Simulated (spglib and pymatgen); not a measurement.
## La(SiNi)2 structure problem

```cif
data_La2Ni4Si4
_chemical_formula_sum 'La2 Si4 Ni4'
_space_group_name_H-M_alt 'I4/mmm'
_space_group_IT_number 139
_space_group_name_Hall '-I 4 2'
_cell_length_a 4.10363
_cell_length_b 4.10363
_cell_length_c 9.65188
_cell_angle_alpha 90.000
_cell_angle_beta 90.000
_cell_angle_gamma 90.000
loop_
_atom_site_label
_atom_site_type_symbol
_atom_site_symmetry_multiplicity
_atom_site_Wyckoff_symbol
_atom_site_fract_x
_atom_site_fract_y
_atom_site_fract_z
_atom_site_occupancy
La1 La 2 a 0.00000 0.00000 0.00000 1
Si1 Si 4 e 0.00000 0.00000 0.36492 1
Ni1 Ni 4 d 0.00000 0.50000 0.25000 1
```

Task: List the strongest reflections for Ag Kα radiation (λ = 0.560885 Å).

Result: Simulated powder pattern, Ag Kα, λ = 0.560885 Å (kinematic, ideal powder, no thermal factors, no anomalous dispersion; the 30 strongest lines at most, above 1 %, up to 2θ = 30°):

```tsv
2θ (°)	I/Imax (%)	hkl
8.52	38	(101)
11.09	4.1	(110)
12.72	52	(103)
12.95	100	(112)
13.35	15	(004)
15.71	46	(200)
17.39	1.7	(114)
17.90	12	(211)
18.48	14	(105)
20.27	28	(213)
20.67	18	(204)
22.29	16	(220)
23.00	23	(116)
23.90	2.5	(301)
24.34	13	(215)
24.78	1.6	(107)
24.96	1.1	(310)
25.74	6.9	(303)
25.86	26	(312)
26.07	8.3	(224)
26.88	4.3	(008)
28.73	2.9	(321)
29.11	3.7	(305)
29.48	1.9	(217)
```

The structure is the DFT-relaxed one (GGA, GGA+U or r2SCAN) of Materials Project entry mp-5898. By spglib and pymatgen, symprec 0.01 Å.
